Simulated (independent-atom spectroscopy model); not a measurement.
# X-ray reflectivity of Hf / Si

Model calculation of the specular X-ray reflectivity by Parratt recursion with Névot-Croce roughness and Henke factors; no beam divergence or background; θ is the grazing angle of incidence, not 2θ. Photon energy 6930.3 eV; layers from the top.

| layer | density (g/cm³) | thickness (nm) | roughness of its top (nm) |
| --- | --- | --- | --- |
| Hf | 12.33 | 3 | 0.77 |
| Si | 2.33 | substrate | 0.4 |

(θ (°), log₁₀ R): (0.100, -0.02), (0.150, -0.04), (0.200, -0.05), (0.250, -0.09), (0.300, -0.33), (0.350, -0.47), (0.400, -0.60), (0.450, -0.72), (0.500, -0.84), (0.550, -0.95), (0.600, -1.06), (0.650, -1.17), (0.700, -1.28), (0.750, -1.39), (0.800, -1.50), (0.850, -1.62), (0.900, -1.73), (0.950, -1.85), (1.000, -1.98), (1.050, -2.11), (1.100, -2.24), (1.150, -2.38), (1.200, -2.52), (1.250, -2.67), (1.300, -2.83), (1.350, -2.99), (1.400, -3.17), (1.450, -3.36), (1.500, -3.56), (1.550, -3.77), (1.600, -3.99), (1.650, -4.20), (1.700, -4.37), (1.750, -4.49), (1.800, -4.53), (1.850, -4.51), (1.900, -4.48), (1.950, -4.44), (2.000, -4.41), (2.050, -4.40), (2.100, -4.40), (2.150, -4.41), (2.200, -4.43), (2.250, -4.45), (2.300, -4.49), (2.350, -4.53), (2.400, -4.58), (2.450, -4.64), (2.500, -4.70), (2.550, -4.76)

The reflectivity stays below one half from 0.3° on. Away from its ends the grid shows 1 minimum deeper than 0.02 in log₁₀ R, and log₁₀ R is -4.8 at 2.55°.
